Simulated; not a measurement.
Input file for the program:

Input:
```yaml
crystal:
  lattice:
    - [1.4738373436, 0.8509203871, 4.7930964872]
    - [-1.4738373436, 0.8509203871, 4.7930964872]
    - [0.0, -1.7018407742, 4.7930964872]
  atoms:
    - { symbol: O, position: [0.25, 0.25, 0.25], spin: 0.0 }
    - { symbol: Ni, position: [0.0, 0.0, 0.0], spin: 1.54 }
    - { symbol: O, position: [0.75, 0.75, 0.75], spin: 0.0 }
    - { symbol: Ni, position: [0.5, 0.5, 0.5], spin: -1.54 }
kpoints:
  mp_grid: { grid: [9, 9, 9] }
hamiltonian:
  xc: r2scan
  pseudopotentials: { kind: paw }
magnetization: { spin_polarized: true }
scf:
  occupations: { method: gaussian, width: 0.02 }
output:
  optics: { e_range: [0.0, 15.0], de: 0.05, sigma: 0.1, bands: { spectra_wanted_up_to: 12 eV } }
```

Output (shortened):

```
basis.fft_grid_basis auto: the FFT boxes are laid along the combinations [[1, 0, -1], [0, 1, -1], [0, 0, 1]] of the cell's own vectors, 2.948, 2.948 and 5.086 …
output.optics: the spectra are integrated over the Brillouin zone by k·p interpolation around the k-points, where levels, occupations, output.optics.sigma and …
Pseudopotential: O, paw, valence charge 6
Pseudopotential: Ni, paw, valence charge 18
Functional definition: r2SCAN
Crystal: 4 atoms, lattice volume = 36.067 Å³
Basis set: ecut = 500 eV, 923 PW (Γ), FFT grids on a1−a3, a2−a3, a3, exchange–correlation on 96×96×160 points (64 copies of the dense FFT grid, shifted against one another)
Bands: 31, of which v1, the nominal top of the filled ones, is band 24 counted from 1 (23 counted from 0)
Symmetry: 12 space group operations
Space group: R-3m (ITA 166), of the structure as read, at distance tolerance 3.3e-5 Å
k-points: 85 of 729
Starting moments: Σ|m| = 3.08 μB on 2 of 4 sites
Starting magnetic order: antiferromagnet; a translation exchanges its spin sublattices: spin-degenerate at every k-point
spin-down is spin-up translated by (0.5, 0.5, 0.5) …
SCF iter   1: F=—  HF=-12823.712367 eV  |F-HF|=—  |Δ(HF+E_count)|=         —  Δρ=1.25e-1 (↑1.25e-1 ↓1.25e-1)  dr2=1.31e1  dr2_τ=2.16e-2  dr2_m=4.39e-1  M=0.000 μB ∫|m|=2.680 μB  β_m=0.30  ethr=3.10e-3  ⟨swp⟩=5.1  Hψ=9645  notcnv=0
Mixer restart at iter 1: flushing history
preconditioner: auto → none
SCF iter   2: F=—  HF=-12825.801470 eV  |F-HF|=—  |Δ(HF+E_count)|=    2.09e0  Δρ=6.58e-2 (↑6.58e-2 ↓6.58e-2)  dr2=1.23e0  dr2_τ=7.82e-2  dr2_m=7.17e-1  M=0.000 μB ∫|m|=3.299 μB  β_m=0.30  ethr=3.10e-3  ⟨swp⟩=4.3  Hψ=6283  notcnv=0  defer=234  κ⁻¹=1.0e0(r=1)
SCF iter   3: F=—  HF=-12826.022472 eV  |F-HF|=—  |Δ(HF+E_count)|=   2.21e-1  Δρ=4.46e-2 (↑4.46e-2 ↓4.46e-2)  dr2=2.80e-1  dr2_τ=1.65e-2  dr2_m=3.79e-1  M=0.000 μB ∫|m|=3.262 μB  β_m=0.30  ethr=2.55e-3  ⟨swp⟩=2.9  Hψ=4280  notcnv=0  defer=236  κ⁻¹=8.6e-3(r=2)
SCF iter   4: F=—  HF=-12827.061567 eV  |F-HF|=—  |Δ(HF+E_count)|=         —  Δρ=1.87e-2 (↑1.87e-2 ↓1.87e-2)  dr2=3.60e-2  dr2_τ=3.07e-3  dr2_m=8.01e-2  M=0.000 μB ∫|m|=3.370 μB  β_m=0.30  ethr=5.83e-4  ⟨swp⟩=3.0  Hψ=4637  notcnv=0  defer=236
Mixer restart at iter 4: flushing history
SCF iter   5: F=—  HF=-12827.140233 eV  |F-HF|=—  |Δ(HF+E_count)|=   7.87e-2  Δρ=1.43e-2 (↑1.43e-2 ↓1.43e-2)  dr2=9.98e-3  dr2_τ=1.15e-3  dr2_m=5.24e-2  M=0.000 μB ∫|m|=3.403 μB  β_m=0.30  ethr=7.50e-5  ⟨swp⟩=3.1  Hψ=3964  notcnv=0  defer=237  κ⁻¹=1.0e0(r=1)
SCF iter   6: F=—  HF=-12827.194150 eV  |F-HF|=—  |Δ(HF+E_count)|=   5.39e-2  Δρ=8.12e-3 (↑8.12e-3 ↓8.12e-3)  dr2=3.34e-3  dr2_τ=4.09e-4  dr2_m=1.76e-2  M=0.000 μB ∫|m|=3.422 μB  β_m=0.30  ethr=2.08e-5  ⟨swp⟩=3.3  Hψ=4577  notcnv=0  defer=237  κ⁻¹=4.6e-1(r=2)
SCF iter   7: F=—  HF=-12827.215703 eV  |F-HF|=—  |Δ(HF+E_count)|=   2.16e-2  Δρ=1.26e-3 (↑1.26e-3 ↓1.26e-3)  dr2=4.04e-4  dr2_τ=1.25e-5  dr2_m=3.44e-4  M=0.000 μB ∫|m|=3.456 μB  β_m=0.30  ethr=6.96e-6  ⟨swp⟩=3.0  Hψ=5215  notcnv=0  defer=237  κ⁻¹=1.6e-2(r=3)
SCF iter   8: F=—  HF=-12827.215929 eV  |F-HF|=—  |Δ(HF+E_count)|=   2.27e-4  Δρ=7.52e-4 (↑7.52e-4 ↓7.52e-4)  dr2=9.71e-5  dr2_τ=4.63e-6  dr2_m=1.20e-4  M=0.000 μB ∫|m|=3.457 μB  β_m=0.30  ethr=8.41e-7  ⟨swp⟩=2.1  Hψ=3742  notcnv=0  defer=237  κ⁻¹=5.6e-4(r=4)
SCF iter  17: F=-12827.216258 eV  HF=-12827.216258 eV  |F-HF|=5.46e-12  |Δ(HF+E_count)|=    0.00e0  Δρ=2.51e-8 (↑2.51e-8 ↓2.51e-8)  dr2=1.11e-13  dr2_τ=8.76e-15  dr2_m=1.69e-13  M=0.000 μB ∫|m|=3.459 μB  ethr=1.00e-12  ⟨swp⟩=7.8  Hψ=10456  notcnv=0
SCF 1 converged in 17 iterations: F = -12827.216258 eV  dr2 = 1.11e-13
NSCF: frozen V_eff on 85 k-points
spin-down is spin-up translated by (0.5, 0.5, 0.5) …
Optics k sum: 0 of 85 k-points
Optics k sum: 5 of 85 k-points
Optics k sum: 9 of 85 k-points
Optics k sum: 13 of 85 k-points
Optics k sum: 17 of 85 k-points
Optics k sum: 22 of 85 k-points
Optics k sum: 26 of 85 k-points
Optics k sum: 30 of 85 k-points
Optics k sum: 34 of 85 k-points
Optics k sum: 39 of 85 k-points
Optics k sum: 43 of 85 k-points
Optics k sum: 47 of 85 k-points
Optics k sum: 51 of 85 k-points
Optics k sum: 56 of 85 k-points
Optics k sum: 60 of 85 k-points
Optics k sum: 64 of 85 k-points
Optics k sum: 68 of 85 k-points
Optics k sum: 73 of 85 k-points
Optics k sum: 77 of 85 k-points
Optics k sum: 81 of 85 k-points
Optics k sum: 85 of 85 k-points
Optics k sum: 0 of 85 k-points
Optics k sum: 5 of 85 k-points
Optics k sum: 9 of 85 k-points
Optics k sum: 13 of 85 k-points
Optics k sum: 17 of 85 k-points
Optics k sum: 22 of 85 k-points
Optics k sum: 26 of 85 k-points
Optics k sum: 30 of 85 k-points
Optics k sum: 34 of 85 k-points
Optics k sum: 39 of 85 k-points
Optics k sum: 43 of 85 k-points
Optics k sum: 47 of 85 k-points
Optics k sum: 51 of 85 k-points
Optics k sum: 56 of 85 k-points
Optics k sum: 60 of 85 k-points
Optics k sum: 64 of 85 k-points
Optics k sum: 68 of 85 k-points
Optics k sum: 73 of 85 k-points
Optics k sum: 77 of 85 k-points
Optics k sum: 81 of 85 k-points
Optics k sum: 85 of 85 k-points
output.optics treated this state as an insulator …
output.optics: what the bands over the 37 summed would add to eps1, eps2 and the energy-loss function is held between a lower and an upper bound (9 Lanczos …
Stability not checked (another_mixer)
SCF converged after 17 iterations
Magnetization: 0.0000 μB (24.0000 up, 24.0000 down)
Absolute magnetization: 3.4567 μB (∫|ρ↑−ρ↓|, with the PAW one-centre terms)
Spin contamination: 1.8042 ħ² per cell (⟨S²⟩ above its minimum at these occupations)
Per-site moments (μB) at R_I (Å): [(2.5349174647985975e-16, 0.8585672866897898), (1.572113090784809, 0.8585672866897898), (-2.4467623737846395e-16, 0.8585672866897897), (-1.5721130907848095, 0.8585672866897897)]
Free energy (F): -12827.216258 eV
Harris-Foulkes:  -12827.216258 eV  (|F-HF|=5.46e-12)
Internal energy: -12827.216258 eV  (E = F + TS)
E sigma→0 (E₀):  -12827.216258 eV
Fermi energy:    14.704736 eV
--- Per-component energies (eV) ---
  E_band       = -711.395573
  E_kinetic    = 904.583712
  E_local      = -7971.947379  (includes V_loc(G=0)·N_el)
  E_nonlocal   = 1393.800001
  E_hartree    = 3288.285736
  E_xc         = -300.053616
  E_vxc        = -436.510689  (∫ρ·V_xc dr)
  E_paw        = -3617.441944  (= ΣΔE_a)
  E_vpaw       = -1206.739889  (= ΣTr[D̂ρ^β])
  E_aug_tail   = 0.002094  (compensation charges beyond the density's cutoff)
  E_vtau       = 28.845105  (kinetic-family band-sum trace: ∫τ·v_τ [+ j·A + Jᵃ·Aᵃ] dr)
  E_ewald      = -6523.780842
  E_core_change = -0.664019  (= ΣΔE_core)
  E_smearing   =  0.000000  (= −TS)
  E_closure    =  0.000000  (closes the sum)
  Σ components = -12827.216258   (vs F -12827.216258, Δ=0.00e0)
  [band-id]    e_kinetic+e_local+e_nonlocal+2·e_hartree+e_vxc+e_vpaw+e_augmentation_tail+e_vtau = -711.395574   (vs E_band -711.395573, Δ=-1.13e-6)
--- Band table (eV; the first three rows and the last of 170) ---
  k-point 0 ↑: bands = ["-94.2821", "-91.3135", "-53.1889", "-53.1758", "-53.1758", "-50.3585", "-50.3429", "-50.3429", "-6.8240", "-5.4093", "6.1208", "8.5206", "8.5206", "11.4594", "11.4594", "11.5707", "11.5707", "11.6050", "11.6063", "11.9913", "11.9913", …
  k-point 1 ↑: bands = ["-94.2819", "-91.3133", "-53.1885", "-53.1783", "-53.1764", "-50.3581", "-50.3460", "-50.3436", "-6.6946", "-5.3905", "6.3427", "8.4629", "8.5570", "10.3084", "10.8818", "10.9279", "11.5407", "11.9370", "11.9971", "12.0820", "12.4679", …
  k-point 2 ↑: bands = ["-94.2814", "-91.3127", "-53.1876", "-53.1848", "-53.1781", "-50.3570", "-50.3538", "-50.3456", "-6.3484", "-5.3409", "6.9095", "8.2554", "8.6359", "8.8459", "10.0993", "10.3248", "11.4861", "12.0873", "12.0933", "12.3455", "12.6947", …
  k-point 84 ↓: bands = ["-94.2819", "-91.3133", "-53.1884", "-53.1783", "-53.1764", "-50.3582", "-50.3460", "-50.3437", "-6.1329", "-6.0525", "7.8572", "8.1858", "8.8612", "9.3222", "9.8649", "10.1836", "11.4799", "11.6770", "12.3566", "12.5235", "12.6449", …
```

Cost: roughly 6 core-minutes on shared cores.

The cell lies within 0.08 Å of space group Fm-3m (rock salt), so the lower symmetry may be a remainder of the relaxation or due to the spin order. The cell was relaxed with r²SCAN under the symmetry of its start, as lowered by the spin order. Magnetic state: antiferromagnetic, chosen from 3 collinear starts compared on coarse meshes (ties went to the first, and starts can fall back to one state), not a proven ground state. Textbook magnetic order: antiferromagnetic. Other orbital occupations within this spin state were not tried. No Hubbard U is applied. Point labels and valley counts follow the cell and symmetry of the run, lower than the named group.

Potentials: the later of the program's two PAW sets.

The program is a plane-wave DFT code.
